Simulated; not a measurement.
An input:

Input:
```yaml
crystal:
  lattice:
    - [3.0760966555, 0.0, 0.0]
    - [-1.5380483278, 2.6639778482, 0.0]
    - [0.0, 0.0, 8.5653283712]
  atoms:
    - { symbol: Zr, position: [0.6666666667, 0.3333333333, 0.75] }
    - { symbol: Zr, position: [0.3333333333, 0.6666666667, 0.25] }
    - { symbol: B, position: [0.6666666667, 0.3333333333, 0.4726051441] }
    - { symbol: B, position: [0.3333333333, 0.6666666667, 0.5273948559] }
    - { symbol: B, position: [0.3333333333, 0.6666666667, 0.9726051441] }
    - { symbol: B, position: [0.6666666667, 0.3333333333, 0.0273948559] }
kpoints:
  mp_grid: { grid: [15, 15, 5] }
basis: { xc_grid: 2 }
hamiltonian:
  xc: pbe
  pseudopotentials: { paw: { folder: ./paw }, kind: paw }
scf:
  occupations: { method: gaussian, width: 0.05 }
relax:
  f_tol: 0.01
  max_steps: 60
  cell: { stress_tol: 0.03 }
output: { eigenvalues: true }
```

**Question.** How many symmetry operations and irreducible k-points will the run report?

**Answer.** 24 operations, 81 of 1125 k-points.

**Question.** With a cutoff of 420 eV, how many plane waves at Γ?

**Answer.** 1349.

It took around 24 core-seconds (rough) on shared server cores.

Space group P6_3/mmc. The start of the workflow was typed in or built on a structure type; neither database checked (COD, Materials Project) lists it. It is not the phase usual at ambient conditions (space group No. 191). The cell was relaxed with PBE under the symmetry of its start; whether a distortion lowers the energy is not shown. No spin polarisation was allowed.

Potentials: the earlier of the program's two PAW sets.

The program is a plane-wave DFT code.
